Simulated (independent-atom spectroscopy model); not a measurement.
**X-ray reflectivity of CeO₂ / NiO / Pd / WSe₂ / GaAs**

Simulated: specular X-ray reflectivity by Parratt recursion with Névot-Croce roughness and Henke factors; no beam divergence or background; θ is the grazing angle of incidence, not 2θ. Photon energy 6930.3 eV; layers from the top.

```csv
layer,density (g/cm³),thickness (nm),roughness of its top (nm)
CeO₂,7.15,47.8,0.19
NiO,5.93,29.6,0.32
Pd,11.33,24.9,0.43
WSe₂,8.92,6.56,0.56
GaAs,5.32,substrate,0.24
```

```tsv
θ (°)	log₁₀ R
0.06	-0.02
0.07	-0.03
0.08	-0.03
0.09	-0.04
0.1	-0.04
0.11	-0.04
0.12	-0.05
0.13	-0.05
0.14	-0.06
0.15	-0.06
0.16	-0.07
0.17	-0.07
0.18	-0.08
0.19	-0.08
0.2	-0.09
0.21	-0.09
0.22	-0.10
0.23	-0.11
0.24	-0.11
0.25	-0.12
0.26	-0.13
0.27	-0.14
0.28	-0.15
0.29	-0.16
0.3	-0.17
0.31	-0.18
0.32	-0.20
0.33	-0.21
0.34	-0.23
0.35	-0.25
0.36	-0.28
0.37	-0.31
0.38	-0.35
0.39	-0.40
0.4	-0.46
0.41	-0.54
0.42	-0.61
0.43	-0.70
0.44	-0.78
0.45	-0.83
```

The reflectivity stays below one half from 0.37° on. Away from its ends the grid shows no minima deeper than 0.02 in log₁₀ R, and log₁₀ R is -0.8 at 0.45°.
